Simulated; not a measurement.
**Relaxing zincblende-structured RaTe**

Computed with an electronic-structure code (plane waves, PAW, 600 eV cutoff): r²SCAN, scalar-relativistic, no spin polarisation, 6×6×6 k-mesh, Gaussian smearing of 0.05 eV. The datasets are the program's generated set soft_2.

This is a trial structure: the heavier alkaline earths' oxides and chalcogenides take the rock-salt structure.

Starting cell:

```cif
data_structure
_symmetry_space_group_name_H-M 'P 1'
_symmetry_Int_Tables_number 1
_cell_length_a 5.7896
_cell_length_b 5.7896
_cell_length_c 5.7896
_cell_angle_alpha 60.000
_cell_angle_beta 60.000
_cell_angle_gamma 60.000
_cell_volume 137.22
loop_
_atom_site_label
_atom_site_type_symbol
_atom_site_fract_x
_atom_site_fract_y
_atom_site_fract_z
_atom_site_occupancy
Ra1 Ra 0.00000 0.00000 0.00000 1
Te1 Te 0.25000 0.25000 0.25000 1
```

The first steps of the search for zero pressure:

```
run  level  k-mesh        kind  V (Å³/atom)  P (GPa)  gap on the mesh (eV)
  1    PBE   4×4×4  fixed cell        68.61     -0.8                  2.03
```

(1) At which volume does r²SCAN reach zero pressure?

Answer:

(1) 64.89 Å³/atom, about 5.4 % under the start.

The steps that followed:

```
run   level  k-mesh        kind  V (Å³/atom)  P (GPa)  E − E(final) (meV/atom)  gap on the mesh (eV)
  2     PBE   4×4×4  fixed cell        68.23     -0.8                        –                  2.04
  3     PBE   4×4×4  fixed cell        64.98      0.0                        –                  2.09
  4  r²SCAN   6×6×6  fixed cell        64.98      0.0                      0.0                  2.46
  5  r²SCAN   6×6×6  fixed cell        64.72      0.0                      0.0                  2.47
  6  r²SCAN   6×6×6  fixed cell        64.89      0.0                      0.0                  2.46
```

The cell is relaxed to zero pressure at this level.

The final structure (symmetry read at 0.01 Å). It takes space group F-43m (No. 216, cubic). The conventional cell has a = 8.037 Å, b = 8.037 Å, c = 8.037 Å, α = 90.00°, β = 90.00°, γ = 90.00°. Around Ra (site symmetry -43m) lie 4 Te at 3.48 Å. Te (site symmetry -43m) is surrounded by 4 Ra at 3.48 Å. (Neighbours are counted to 15 % beyond the shortest distance.)

- At the final geometry the gap, band path included, is 2.46 eV.
- The equation of state gives B0 = 18.2 GPa and B0′ = 4.1.
- The elastic tensor is positive definite (smallest eigenvalue 1.2 GPa).
- Against the elements' standard states, run alike and uncorrected, the formation energy is -1.69 eV/atom.
- The runs in the table took roughly 1.6 core-minutes.

**Why it comes out so.**

Formal charges Ra²⁺, Te²⁻ balance and leave closed shells on every ion, so a band insulator is expected, and the gap is 2.46 eV.

Within 0.6 eV of the edges the projected states are 98 % Te 5p at the top of the valence band and 79 % Ra 7s at the bottom of the conduction band. Crossing the gap moves an electron from the anion's filled p shell to the metal's empty orbitals, as in polar semiconductors.

Bader charges against formal ones: Ra +1.47 (+2), Te −1.47 (−2). The cations give up 73 % of the formal charge; Bader charges stay under formal ones because the anions' density reaches into the cations' basins.

Kohn–Sham gaps of semilocal functionals lie under measured ones, often by a third or more. Scalar-relativistic only: spin–orbit splittings of the heavy atoms' levels are missing.
